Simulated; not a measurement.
Input and command of a calculation (plane waves; scalar-relativistic PAW potentials unless the input names others):

```yaml
crystal:
  lattice:
    - [4.0383817161, -0.432151549, -0.432151549]
    - [-0.432151549, 4.0383817161, -0.432151549]
    - [-0.432151549, -0.432151549, 4.0383817161]
  atoms:
    - { symbol: Mg, position: [0.0, 0.0, 0.0] }
    - { symbol: Ag, position: [0.5, 0.5, 0.5] }
    - { symbol: F, position: [0.5, 0.0, 0.0] }
    - { symbol: F, position: [0.0, 0.5, 0.0] }
    - { symbol: F, position: [0.0, 0.0, 0.5] }
basis:
  ecutwfc: 420
kpoints:
  mp_grid: { grid: [8, 8, 8] }
hamiltonian:
  xc: pbesol
scf:
  max_iter: 75
output:
  forces: true
  eigenvalues: true
  stress: true
```

```bash
dft run input.yaml --threads 1 --pin off --max-ram 1228MiB --backend cpu --events-out ev --progress --plain --runs-dir out
```

Task: Will this input run?

Result: The program refuses it, because of no occupation method (scf.occupations: {"method": "gaussian", "width": 0.05} → not typed). With the sound run's settings it is accepted.

Abridged log:
```
Error: YAML parse error: `scf.occupations.method` is required: fixed only where the cell keeps a band gap throughout the run, explicit beside scf.occupations.values (under evaluate: without them), else a smearing such as fermi_dirac (scf.occupations.width is optional; its entry in the input reference gives the default)
```